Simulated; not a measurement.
Input:

Input:
```yaml
crystal:
  lattice:
    - [4.596024949, 0.0, 0.0]
    - [-2.2980124745, 3.9802743623, 0.0]
    - [0.0, 0.0, 7.161303]
  atoms:
    - { symbol: Sb, position: [0.3333333333, 0.6666666667, 0.2467] }
    - { symbol: Sb, position: [0.6666666667, 0.3333333333, 0.7533] }
    - { symbol: Mg, position: [0.0, 0.0, 0.0] }
    - { symbol: Mg, position: [0.3333333333, 0.6666666667, 0.647] }
    - { symbol: Mg, position: [0.6666666667, 0.3333333333, 0.353] }
kpoints:
  mp_grid: { grid: [6, 6, 4] }
hamiltonian:
  xc: r2scan
  pseudopotentials: { kind: paw }
scf:
  occupations: { method: gaussian, width: 0.05 }
relax:
  f_tol: 0.02
  max_steps: 150
  cell: {}
output: { eigenvalues: true }
```

Output (shortened):

```
Pseudopotential: Sb, paw, valence charge 15
Pseudopotential: Mg, paw, valence charge 10
Functional definition: r2SCAN
Crystal: 5 atoms, lattice volume = 131.005 Å³
Basis set: ecut = 500 eV, 3357 PW (Γ), exchange–correlation on 144×144×216 points (64 copies of the dense FFT grid, shifted against one another)
Bands: 36, of which v1, the nominal top of the filled ones, is band 30 counted from 1 (29 counted from 0)
Symmetry: 12 space group operations
Space group: P-3m1 (ITA 164), of the structure as read, at distance tolerance 5.1e-5 Å
k-points: 24 of 144
SCF iter   1: F=—  HF=-18779.750138 eV  |F-HF|=—  |Δ(HF+E_count)|=         —  Δρ=5.98e-3  dr2=2.22e-2  dr2_τ=7.03e-3  ethr=1.77e-3  ⟨swp⟩=8.2  Hψ=3820  notcnv=0  defer=1
preconditioner: auto → Resta (q_TF=auto, 2.395 Å⁻¹)
SCF iter   2: F=—  HF=-18779.814335 eV  |F-HF|=—  |Δ(HF+E_count)|=   6.42e-2  Δρ=2.91e-3  dr2=9.59e-3  dr2_τ=1.33e-4  ethr=3.69e-5  ⟨swp⟩=2.0  Hψ=1883  notcnv=0  defer=38
SCF iter   3: F=—  HF=-18779.816089 eV  |F-HF|=—  |Δ(HF+E_count)|=   1.75e-3  Δρ=7.78e-4  dr2=1.15e-3  dr2_τ=2.78e-5  ethr=1.60e-5  ⟨swp⟩=3.0  Hψ=1435  notcnv=0  defer=38
SCF iter   4: F=—  HF=-18779.816346 eV  |F-HF|=—  |Δ(HF+E_count)|=   2.57e-4  Δρ=1.63e-4  dr2=6.56e-5  dr2_τ=6.12e-7  ethr=1.91e-6  ⟨swp⟩=2.0  Hψ=1011  notcnv=0  defer=38
SCF iter   5: F=—  HF=-18779.816368 eV  |F-HF|=—  |Δ(HF+E_count)|=   2.21e-5  Δρ=4.77e-5  dr2=6.36e-6  dr2_τ=1.60e-7  ethr=1.09e-7  ⟨swp⟩=2.0  Hψ=1018  notcnv=0  defer=38
SCF iter   6: F=—  HF=-18779.816369 eV  |F-HF|=—  |Δ(HF+E_count)|=   9.19e-7  Δρ=1.46e-5  dr2=3.63e-7  dr2_τ=1.89e-8  ethr=1.06e-8  ⟨swp⟩=2.0  Hψ=1474  notcnv=0  defer=38
SCF iter   7: F=-18779.816369 eV  HF=-18779.816369 eV  |F-HF|=1.82e-8  |Δ(HF+E_count)|=   1.55e-7  Δρ=5.33e-6  dr2=5.74e-8  dr2_τ=1.34e-9  ethr=1.67e-10  ⟨swp⟩=10.7  Hψ=4189  notcnv=0
SCF 1 converged in 7 iterations: F = -18779.816369 eV  dr2 = 5.74e-8
relax step   1: F+E_penalty+E_count = -18779.81636948 eV  Δ(F+E_penalty+E_count) = +0.000e0 eV  max|allowed force component| = 7.884e-1 eV/Å  Δτ_max = 0.0000 Å  P = +0.885 GPa  Ω = 131.005 Å³  (7 SCF iters, dr2 threshold 1.00e-7 eV, accepted)
Crystal: 5 atoms, lattice volume = 131.650 Å³
iter 1 solved again at ethr=6.25e-5 eV; its pass at ethr=3.10e-3 eV (dr2=3.75e-2 eV) is discarded
SCF iter   1: F=—  HF=-18779.196216 eV  |F-HF|=—  |Δ(HF+E_count)|=         —  Δρ=6.54e-3  dr2=3.88e-2  dr2_τ=1.08e0  ethr=6.25e-5  ⟨swp⟩=1.4  Hψ=4160  notcnv=0
preconditioner: auto → Resta (q_TF=auto, 2.393 Å⁻¹)
SCF iter   2: F=—  HF=-18779.897891 eV  |F-HF|=—  |Δ(HF+E_count)|=   7.02e-1  Δρ=5.21e-3  dr2=2.39e-2  dr2_τ=6.29e-4  ethr=6.25e-5  ⟨swp⟩=3.8  Hψ=1808  notcnv=0  defer=1
SCF iter   3: F=—  HF=-18779.898970 eV  |F-HF|=—  |Δ(HF+E_count)|=   1.08e-3  Δρ=2.40e-3  dr2=5.21e-3  dr2_τ=1.03e-4  ethr=3.98e-5  ⟨swp⟩=2.9  Hψ=1357  notcnv=0
SCF iter   4: F=—  HF=-18779.899606 eV  |F-HF|=—  |Δ(HF+E_count)|=   6.36e-4  Δρ=2.16e-4  dr2=1.20e-4  dr2_τ=1.16e-5  ethr=8.68e-6  ⟨swp⟩=2.0  Hψ=998  notcnv=0
SCF iter   5: F=—  HF=-18779.899626 eV  |F-HF|=—  |Δ(HF+E_count)|=   1.97e-5  Δρ=1.04e-4  dr2=2.15e-5  dr2_τ=3.41e-7  ethr=2.00e-7  ⟨swp⟩=2.0  Hψ=1294  notcnv=0
SCF iter   6: F=—  HF=-18779.899631 eV  |F-HF|=—  |Δ(HF+E_count)|=   5.03e-6  Δρ=2.98e-5  dr2=2.12e-6  dr2_τ=1.71e-8  ethr=3.58e-8  ⟨swp⟩=2.9  Hψ=1406  notcnv=0
SCF iter   7: F=-18779.899631 eV  HF=-18779.899631 eV  |F-HF|=5.56e-8  |Δ(HF+E_count)|=   5.75e-8  Δρ=1.20e-5  dr2=2.68e-7  dr2_τ=3.27e-9  ethr=8.33e-10  ⟨swp⟩=7.4  Hψ=3856  notcnv=0
SCF 2 converged in 7 iterations: F = -18779.899631 eV  dr2 = 2.68e-7
relax step   2: F+E_penalty+E_count = -18779.89963100 eV  Δ(F+E_penalty+E_count) = -8.326e-2 eV  max|allowed force component| = 4.535e-1 eV/Å  Δτ_max = 0.1952 Å  P = -0.591 GPa  Ω = 131.650 Å³  energy of the carried Pulay correction = -6.820e-5 eV  (7 SCF …
Crystal: 5 atoms, lattice volume = 131.293 Å³
Basis set: ecut = 500 eV, 3381 PW (Γ), exchange–correlation on 144×144×216 points (64 copies of the dense FFT grid, shifted against one another)
iter 1 solved again at ethr=2.73e-5 eV; its pass at ethr=3.10e-3 eV (dr2=1.64e-2 eV) is discarded
SCF iter   1: F=—  HF=-18779.782481 eV  |F-HF|=—  |Δ(HF+E_count)|=         —  Δρ=3.70e-3  dr2=1.62e-2  dr2_τ=1.59e-1  ethr=2.73e-5  ⟨swp⟩=1.5  Hψ=4960  notcnv=0
preconditioner: auto → Resta (q_TF=auto, 2.394 Å⁻¹)
SCF iter   2: F=—  HF=-18779.938110 eV  |F-HF|=—  |Δ(HF+E_count)|=   1.56e-1  Δρ=2.41e-3  dr2=4.40e-3  dr2_τ=2.21e-4  ethr=2.71e-5  ⟨swp⟩=2.8  Hψ=1809  notcnv=0
SCF iter   3: F=—  HF=-18779.939082 eV  |F-HF|=—  |Δ(HF+E_count)|=   9.72e-4  Δρ=1.02e-3  dr2=9.62e-4  dr2_τ=2.80e-5  ethr=7.33e-6  ⟨swp⟩=2.2  Hψ=1564  notcnv=0
SCF iter   4: F=—  HF=-18779.939577 eV  |F-HF|=—  |Δ(HF+E_count)|=   4.95e-4  Δρ=1.39e-4  dr2=4.16e-5  dr2_τ=7.07e-7  ethr=1.60e-6  ⟨swp⟩=2.0  Hψ=1560  notcnv=0
SCF iter   5: F=—  HF=-18779.939601 eV  |F-HF|=—  |Δ(HF+E_count)|=   2.41e-5  Δρ=4.24e-5  dr2=4.13e-6  dr2_τ=7.94e-8  ethr=6.93e-8  ⟨swp⟩=2.0  Hψ=1056  notcnv=0
SCF iter   6: F=-18779.939603 eV  HF=-18779.939603 eV  |F-HF|=6.08e-8  |Δ(HF+E_count)|=   2.60e-6  Δρ=1.17e-5  dr2=1.92e-7  dr2_τ=5.86e-9  ethr=8.33e-10  ⟨swp⟩=5.0  Hψ=4444  notcnv=0
SCF 3 converged in 6 iterations: F = -18779.939603 eV  dr2 = 1.92e-7
relax step   3: F+E_penalty+E_count = -18779.93960345 eV  Δ(F+E_penalty+E_count) = -3.997e-2 eV  max|allowed force component| = 3.342e-2 eV/Å  Δτ_max = 0.0638 Å  P = -0.137 GPa  Ω = 131.293 Å³  energy of the carried Pulay correction = -3.047e-5 eV  (6 SCF …
Crystal: 5 atoms, lattice volume = 131.043 Å³
iter 1 solved again at ethr=1.41e-6 eV; its pass at ethr=3.10e-3 eV (dr2=8.47e-4 eV) is discarded
SCF iter   1: F=—  HF=-18779.936286 eV  |F-HF|=—  |Δ(HF+E_count)|=         —  Δρ=1.02e-3  dr2=8.41e-4  dr2_τ=4.98e-3  ethr=1.41e-6  ⟨swp⟩=2.6  Hψ=4923  notcnv=0
preconditioner: auto → Resta (q_TF=auto, 2.395 Å⁻¹)
SCF iter   2: F=—  HF=-18779.941904 eV  |F-HF|=—  |Δ(HF+E_count)|=   5.62e-3  Δρ=6.09e-4  dr2=2.71e-4  dr2_τ=1.42e-5  ethr=1.40e-6  ⟨swp⟩=2.0  Hψ=1659  notcnv=0
SCF iter   3: F=—  HF=-18779.942023 eV  |F-HF|=—  |Δ(HF+E_count)|=   1.20e-4  Δρ=1.24e-4  dr2=2.54e-5  dr2_τ=8.83e-7  ethr=4.52e-7  ⟨swp⟩=2.0  Hψ=1557  notcnv=0
SCF iter   4: F=—  HF=-18779.942043 eV  |F-HF|=—  |Δ(HF+E_count)|=   2.00e-5  Δρ=3.48e-5  dr2=1.75e-6  dr2_τ=2.31e-8  ethr=4.24e-8  ⟨swp⟩=2.0  Hψ=1560  notcnv=0
SCF iter   5: F=-18779.942045 eV  HF=-18779.942045 eV  |F-HF|=5.31e-8  |Δ(HF+E_count)|=   1.73e-6  Δρ=9.26e-6  dr2=1.15e-7  dr2_τ=4.56e-9  ethr=8.33e-10  ⟨swp⟩=7.1  Hψ=3897  notcnv=0
SCF 4 converged in 5 iterations: F = -18779.942045 eV  dr2 = 1.15e-7
relax step   4: F+E_penalty+E_count = -18779.94204526 eV  Δ(F+E_penalty+E_count) = -2.442e-3 eV  max|allowed force component| = 1.977e-2 eV/Å  Δτ_max = 0.0179 Å  P = -0.027 GPa  Ω = 131.043 Å³  energy of the carried Pulay correction = -4.072e-6 eV  (5 SCF …
Crystal: 5 atoms, lattice volume = 131.043 Å³
iter 1 solved again at ethr=2.78e-7 eV; its pass at ethr=3.10e-3 eV (dr2=1.67e-4 eV) is discarded
SCF iter   1: F=—  HF=-18779.942043 eV  |F-HF|=—  |Δ(HF+E_count)|=         —  Δρ=1.18e-5  dr2=1.25e-7  dr2_τ=5.51e-8  ethr=2.78e-7  ⟨swp⟩=3.5  Hψ=6137  notcnv=0
preconditioner: auto → Resta (q_TF=auto, 2.395 Å⁻¹)
SCF iter   2: F=—  HF=-18779.942047 eV  |F-HF|=—  |Δ(HF+E_count)|=   4.03e-6  Δρ=6.49e-6  dr2=4.95e-8  dr2_τ=1.15e-9  ethr=2.08e-10  ⟨swp⟩=2.9  Hψ=1692  notcnv=0
SCF iter   3: F=—  HF=-18779.942047 eV  |F-HF|=—  |Δ(HF+E_count)|=   8.24e-8  Δρ=2.24e-6  dr2=9.39e-9  dr2_τ=1.67e-10  ethr=8.25e-11  ⟨swp⟩=2.0  Hψ=1056  notcnv=0
SCF iter   4: F=—  HF=-18779.942047 eV  |F-HF|=—  |Δ(HF+E_count)|=   8.29e-9  Δρ=6.41e-7  dr2=3.41e-10  dr2_τ=1.85e-11  ethr=1.57e-11  ⟨swp⟩=2.0  Hψ=1056  notcnv=0
SCF iter   5: F=-18779.942047 eV  HF=-18779.942047 eV  |F-HF|=1.09e-11  |Δ(HF+E_count)|=  6.58e-10  Δρ=9.80e-8  dr2=1.08e-11  dr2_τ=4.54e-13  ethr=1.00e-12  ⟨swp⟩=6.8  Hψ=3870  notcnv=0
SCF 5 converged in 5 iterations: F = -18779.942047 eV  dr2 = 1.08e-11
relax step   5: F+E_penalty+E_count = -18779.94204702 eV  Δ(F+E_penalty+E_count) = -1.758e-6 eV  max|allowed force component| = 1.988e-2 eV/Å  Δτ_max = 0.0000 Å  P = -0.027 GPa  Ω = 131.043 Å³  stress off target by 3.30e-2 GPa  SCF on the basis re-selected at …
basis re-selected at this cell: Δ(F+E_penalty+E_count) = -1.758e-6 eV, ΔP =  0.000 GPa vs the last step
the relaxation is at rest under the 12 symmetry operations that the run kept from its start: a minimum is not shown …
SCF converged after 5 iterations
Stability not checked: this state was not tested for a lower state beside it, because too few of the mixer's solves of this state at the end of the SCF gave a …
Free energy (F): -18779.942047 eV
Harris-Foulkes:  -18779.942047 eV  (|F-HF|=1.09e-11)
Internal energy: -18779.942047 eV  (E = F + TS)
E sigma→0 (E₀):  -18779.942047 eV
Fermi energy:    7.508862 eV
--- Per-component energies (eV) ---
  E_band       = -1493.377082
  E_kinetic    = 640.577849
  E_local      = -8318.371254  (includes V_loc(G=0)·N_el)
  E_nonlocal   = 1015.595122
  E_hartree    = 3311.891872
  E_xc         = -336.229983
  E_vxc        = -323.454888  (∫ρ·V_xc dr)
  E_paw        = -10097.350603  (= ΣΔE_a)
  E_vpaw       = -1152.838745  (= ΣTr[D̂ρ^β])
  E_aug_tail   = -0.000006  (compensation charges beyond the density's cutoff)
  E_vtau       = 21.331111  (kinetic-family band-sum trace: ∫τ·v_τ [+ j·A + Jᵃ·Aᵃ] dr)
  E_ewald      = -4996.988494
  E_core_change = 0.933449  (= ΣΔE_core)
  E_smearing   =  0.000000  (= −TS)
  E_closure    = 0.000000  (closes the sum)
  Σ components = -18779.942047   (vs F -18779.942047, Δ=0.00e0)
  [band-id]    e_kinetic+e_local+e_nonlocal+2·e_hartree+e_vxc+e_vpaw+e_augmentation_tail+e_vtau = -1493.377066   (vs E_band -1493.377082, Δ=1.58e-5)
--- Forces (eV/Å), atoms counted from 1 ---
  atom   1  Sb     0.00000000     0.00000000    -0.01988226
  atom   2  Sb     0.00000000     0.00000000     0.01988226
  atom   3  Mg     0.00000000     0.00000000     0.00000000
  atom   4  Mg     0.00000000     0.00000000    -0.01881069
  atom   5  Mg     0.00000000     0.00000000     0.01881069
  max |Σ_I F_I| component: 9.25e-18 eV/Å
--- Stress (GPa, compression-positive) ---
       -0.033043       0.000000       0.000000
        0.000000      -0.033043       0.000000
        0.000000       0.000000      -0.015305
  P = ⅓ Tr σ = -0.0271 GPa (-0.271 kbar)
--- Band table (eV; the first three rows and the last of 24) ---
  k-point 0: bands = ["-72.8426", "-72.0157", "-72.0147", "-37.9410", "-37.9339", "-37.9339", "-37.1179", "-37.1177", "-37.1177", "-37.1124", "-37.1124", "-37.1123", "-21.6405", "-21.6405", "-21.6402", "-21.6402", "-21.6329", "-21.6328", "-21.6160", …
  k-point 1: bands = ["-72.8426", "-72.0157", "-72.0147", "-37.9410", "-37.9339", "-37.9339", "-37.1179", "-37.1177", "-37.1177", "-37.1124", "-37.1124", "-37.1123", "-21.6408", "-21.6408", "-21.6399", "-21.6399", "-21.6329", "-21.6328", "-21.6160", …
  k-point 2: bands = ["-72.8426", "-72.0157", "-72.0147", "-37.9410", "-37.9339", "-37.9339", "-37.1179", "-37.1177", "-37.1177", "-37.1125", "-37.1125", "-37.1123", "-21.6409", "-21.6409", "-21.6397", "-21.6397", "-21.6329", "-21.6328", "-21.6160", …
  k-point 23: bands = ["-72.8426", "-72.0152", "-72.0152", "-37.9410", "-37.9341", "-37.9341", "-37.1188", "-37.1188", "-37.1186", "-37.1118", "-37.1115", "-37.1115", "-21.6408", "-21.6404", "-21.6404", "-21.6392", "-21.6311", "-21.6311", "-21.6150", …
--- Relaxed structure (4 steps of the walk, 4 accepted, 1 SCFs on fresh bases) ---
  F+E_penalty+E_count = -18779.94204702 eV   max|allowed force component| = 1.988e-2 eV/Å   (the final SCF, on the basis selected at the relaxed cell)
  cell:  # Å, volume = 131.0433 Å³
    - [4.5717201111250825, 0.0, 0.0]
    - [-2.2858600555625412, 3.9592257552265377, 0.0]
    - [0.0, 0.0, 7.2397724652272855]
  atoms:
    - { symbol: Sb, position: [0.33333333333333326, 0.6666666666666665, 0.22925574777424781] }
    - { symbol: Sb, position: [0.6666666666666666, 0.33333333333333326, 0.7707442522257522] }
    - { symbol: Mg, position: [0.0, 0.0, -1.5503086863174993e-18] }
    - { symbol: Mg, position: [0.33333333333333326, 0.6666666666666665, 0.6344833407364693] }
    - { symbol: Mg, position: [0.6666666666666666, 0.33333333333333326, 0.3655166592635307] }
```

Cost: very roughly 60 core-seconds on shared cores.

Symmetry was held in the r²SCAN relaxation. Scalar-relativistic: spin–orbit coupling is off unless named, which matters more the heavier the elements.

Potentials: the later of the program's two PAW sets.

The program is a plane-wave DFT code.
